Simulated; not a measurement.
Zr₂N₂O in space group C2/m (No. 12; Pearson symbol mS30) at seven volumes, DFT-PBEsol with PAW potentials, shape and atoms relaxed at each. One row is withheld.

```json
[
 {"V (Å³/atom)": "10.870", "P (GPa)": "25.23", "gap on the k-mesh (eV)": "1.69"},
 {"V (Å³/atom)": "11.228", "P (GPa)": "15.53", "gap on the k-mesh (eV)": "1.70"},
 {"V (Å³/atom)": "11.587", "P (GPa)": "7.17", "gap on the k-mesh (eV)": "1.72"},
 {"V (Å³/atom)": "11.945", "P (GPa)": "0.00", "gap on the k-mesh (eV)": "1.74"},
 {"V (Å³/atom)": "12.303", "P (GPa)": "?", "gap on the k-mesh (eV)": "?"},
 {"V (Å³/atom)": "12.662", "P (GPa)": "-11.06", "gap on the k-mesh (eV)": "1.84"},
 {"V (Å³/atom)": "13.020", "P (GPa)": "-14.99", "gap on the k-mesh (eV)": "1.93"}
]
```

Question: Fit the shown pressures and predict the withheld one.

Answer: Third-order Birch–Murnaghan: P = (3/2)B₀(x^(7/2) − x^(5/2))[1 + (3/4)(B′ − 4)(x − 1)] with x = (V₀/V)^(2/3). Least squares on the six rows gives V₀ = 11.949 Å³/atom, B₀ = 214.7 GPa, B′ = 4.62. At V = 12.303, x = 0.9807 and P = -5.86 GPa. The run itself gave -6.05 GPa.

Question: Do the same for the gap.

Answer: A parabola in y = ln(V/V₀) gives E_g = 1.74 + (1.3)y + (9)y² eV; at y = 0.0292 that is 1.79 eV. The run gave 1.78 eV.

The first step of the workflow began from a Materials Project structure, measured or hypothetical; the Crystallography Open Database copy checked does not list it. Whether it is the stable phase at ambient conditions was not checked. Symmetry was held in the PBEsol relaxation; its stability against distortions is not shown here. The run is not spin-polarised. Scalar-relativistic: spin–orbit coupling is off unless named, which matters more the heavier the elements.

Potentials: the later of the program's two PAW sets.
